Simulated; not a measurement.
MgSn$_{2}$O:
```cif
data_Mg3O3Sn6
_chemical_formula_sum 'Mg3 O3 Sn6'
_space_group_name_H-M_alt 'R3m :H'
_space_group_IT_number 160
_space_group_name_Hall 'R 3 -2"'
_cell_length_a 3.86668
_cell_length_b 3.86668
_cell_length_c 21.26541
_cell_angle_alpha 90.000
_cell_angle_beta 90.000
_cell_angle_gamma 120.000
loop_
_atom_site_label
_atom_site_type_symbol
_atom_site_symmetry_multiplicity
_atom_site_Wyckoff_symbol
_atom_site_fract_x
_atom_site_fract_y
_atom_site_fract_z
_atom_site_occupancy
Mg1 Mg 3 a 0.00000 0.00000 0.03586 1
O1 O 3 a 0.00000 0.00000 0.12922 1
Sn1 Sn 3 a 0.00000 0.00000 0.47451 1
Sn2 Sn 3 a 0.00000 0.00000 0.61045 1
```
(The calculation used a cell of 4 atoms; values per cell refer to that cell.)

Relaxed at zero pressure with PBEsol in a plane-wave PAW code.

Q: The volume is raised by 6 % and shape and atoms relax at that volume. What pressure results, and how do the axes share the change?

A: -2.5 GPa; a 2.0 %, b 2.0 %, c 1.9 %; the energy rises by 11 meV/atom.

Q: Give the new structure.

A: 
Space group R3m, hexagonal axes (No. 160); a = b = 3.9439 Å, c = 21.6672 Å, α = β = 90.00°, γ = 120.00°

| atom | site | symmetry | x | y | z |
|---|---|---|---|---|---|
| Mg | 3a | 3m | 0.0000 | 0.0000 | 0.9637 |
| O | 3a | 3m | 0.0000 | 0.0000 | 0.8721 |
| Sn | 3a | 3m | 0.0000 | 0.0000 | 0.5253 |
| Sn | 3a | 3m | 0.0000 | 0.0000 | 0.3888 |

The phase is kept; no other phase was compared at this pressure.

The start of the workflow was typed in or built on a structure type; neither database checked (COD, Materials Project) lists it. Whether it is the stable phase at ambient conditions was not checked. The cell was relaxed with PBEsol under the symmetry of its start; its stability against distortions is not shown here. The volume moved by 19 % from the start of the relaxation. Scalar-relativistic: spin–orbit coupling is off unless named, which matters more the heavier the elements.

Potentials: the earlier of the program's two PAW sets. The files were generated under PBE; for other functionals the program regenerates the frozen cores, and for LDA and PBEsol the local potential too.
